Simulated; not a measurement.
Data:

SiO$_{2}$:
```xyz
6
Lattice="0.0000 3.7304 3.7304 3.7304 0.0000 3.7304 3.7304 3.7304 0.0000" Properties=species:S:1:pos:R:3 pbc="T T T"
Si     5.5955     5.5955     5.5955
Si     3.7304     3.7304     3.7304
O      2.7978     2.7978     4.6629
O      2.7978     4.6629     2.7978
O      4.6629     4.6629     4.6629
O      4.6629     2.7978     2.7978
```

This is the PBE-relaxed structure.

**Question.** All from DFT-PBE with PAW potentials, unless another level is named. Give the electron effective mass.

**Answer.** 0.58 mₑ (isotropic).

**Question.** Give the formation energy from the elements (no fitted shifts).

**Answer.** -2.75 eV/atom.

**Question.** Give the weight of the valence-edge state by species (Voronoi cells).

**Answer.** O 98 %, Si 2 %.

**Question.** Predict the valence-band maximum.

**Answer.** on the Γ–L line, 92 % of the way from Γ.

**Question.** Predict the weight of the conduction-edge state by species (Voronoi cells).

**Answer.** O 83 %, Si 17 %.

**Question.** Give the conduction-band minimum.

**Answer.** at Γ.

Space group Fd-3m. This is a known high-temperature phase of the composition, computed here at zero pressure and temperature. Symmetry was held in the PBE relaxation. At this level the phase is dynamically unstable (imaginary phonons). The references are the lowest solids computed at this level, not always the standard phases (solids in place of the gases).

Potentials: the later of the program's two PAW sets.

Edges and masses are those of Kohn–Sham bands, whose gap is no quasiparticle gap.
